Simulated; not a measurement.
Elastic constants of SiGe at 15 GPa (stress–strain coefficients): input and output

Method: DFT PBE, scalar-relativistic, plane waves, PAW.

Launched with:
```bash
dft run input.yaml --threads 1 --pin off --max-ram 3072MiB --backend cpu --events-out ev --progress --plain --runs-dir out
```

Input (bare energies are in eV):
```yaml
crystal:
  lattice:
    - [3.7517127602, 0.0, 0.0]
    - [-1.8758563801, 3.249078558, 0.0]
    - [0.0, 0.0, 6.2152019455]
  atoms:
    - { symbol: Si, position: [0.6666666667, 0.3333333333, 0.873989218] }
    - { symbol: Si, position: [0.3333333333, 0.6666666667, 0.373989218] }
    - { symbol: Ge, position: [0.6666666667, 0.3333333333, 0.501009782] }
    - { symbol: Ge, position: [0.3333333333, 0.6666666667, 0.001009782] }
basis:
  ecutwfc: 420
kpoints:
  mp_grid: { grid: [12, 12, 6] }
hamiltonian:
  xc: pbe
scf:
  occupations: { method: gaussian, width: 0.01 }
output:
  forces: true
  stress: true
  eigenvalues: true
elastic:
  mode: relaxed_ion
  stencil: two_point
```

From the output:
```
--- Elastic constants: 3 strain directions × 2 members + reference (group order 12) ---
  dense FFT box of the reference and of every strained cell: 27×27×45
  strains applied: 11, 33, 23; error gains: componentwise 1.00 (the most a stress slope's error grows in a printed constant), spectral 1.41 (1 for all six strains in a standard setting)
  reference relaxed by the batch: 2 steps; max|allowed force component| 7.98e-5 eV/Å at the deck's positions, 1.81e-5 at the last accepted step, 1.80e-5 by the solve of record
  largest displacement 2.0e-6 Å; the constants are those of the deck's cell at these positions:
  atoms:
    - { symbol: Si, position: [0.6666666666666666, 0.33333333333333337, 0.8739895361850397] }
    - { symbol: Si, position: [0.33333333333333337, 0.6666666666666667, 0.3739895361850397] }
    - { symbol: Ge, position: [0.6666666666666666, 0.33333333333333337, 0.5010094638149604] }
    - { symbol: Ge, position: [0.33333333333333337, 0.6666666666666667, 0.0010094638149602997] }
  C = ∂σ_k/∂η_j (tension-positive GPa; Voigt order 11 22 33 23 13 12):
       227.944     96.434     76.422     -0.000      0.000      0.000
        96.434    227.944     76.422      0.000     -0.000     -0.000
        76.421     76.421    265.616     -0.000      0.000      0.000
         0.000      0.000     -0.000     44.142      0.000      0.000
        -0.000      0.000     -0.000     -0.000     44.142     -0.000
        -0.000      0.000     -0.000      0.000     -0.000     65.755
  reference stress σ⁰ (GPa):    -14.990    -14.990    -14.997     -0.000      0.000      0.000
  C* (energy form; C + prestress term) asymmetry max|C*_kj − C*_jk| = 6.820e-3 GPa — a small one proves nothing (zero by symmetry where the batch's group is 432, −43m or m−3m); a large one is finite-difference/SCF noise where every solve ...
  moduli (Voigt/Reuss/Hill, GPa): K = 135.56/135.44/135.50   G = 62.29/57.71/60.00   E = 156.84   ν = 0.307
  mechanically stable: yes (min eigenvalue of sym C = 44.14 GPa)
  strain η (Voigt 11):  stress-route row diagonal C_11 = 227.94 GPa, energy-path curvature d²(F+E_count+ΔE)/dδ²/Ω₀ = 228.14 GPa
         δ    σ_11 (GPa) F (eV) n_scf n_hpsi n_pw
    -2.000e-3     -15.4483       -9860.9294616       8   61120   1499   relax 5 steps, max|allowed force component| 1.66e-5 eV/Å
     2.000e-3     -14.5365       -9860.9578167       7   57474   1513   relax 3 steps, max|allowed force component| 7.46e-6 eV/Å
  strain η (Voigt 33):  stress-route row diagonal C_33 = 265.62 GPa, energy-path curvature d²(F+E_count+ΔE)/dδ²/Ω₀ = 265.76 GPa
         δ    σ_33 (GPa) F (eV) n_scf n_hpsi n_pw
    -2.000e-3     -15.5302       -9860.9294192       8   27076   1509   relax 3 steps, max|allowed force component| 8.06e-7 eV/Å
     2.000e-3     -14.4677       -9860.9577838       8   27101   1521   relax 3 steps, max|allowed force component| 1.18e-6 eV/Å
  strain η (Voigt 23):  stress-route row diagonal C_44 = 44.14 GPa, energy-path curvature d²(F+E_count+ΔE)/dδ²/Ω₀ = 51.65 GPa
         δ    σ_23 (GPa) F (eV) n_scf n_hpsi n_pw
    -2.000e-3      -0.0883       -9860.9438053      10   95977   1509   relax 3 steps, max|allowed force component| 2.18e-6 eV/Å
     2.000e-3       0.0883       -9860.9438053      10   96021   1509   relax 3 steps, max|allowed force component| 2.07e-5 eV/Å
```

It took 2.9 min on 1 thread of AMD EPYC 9R45 96-Core Processor (Zen 5), with other jobs on the host, peak memory 0.69 GiB.

Other phases may be more stable at this pressure. The bands were filled as in an insulator; under compression the gap may have closed between mesh points.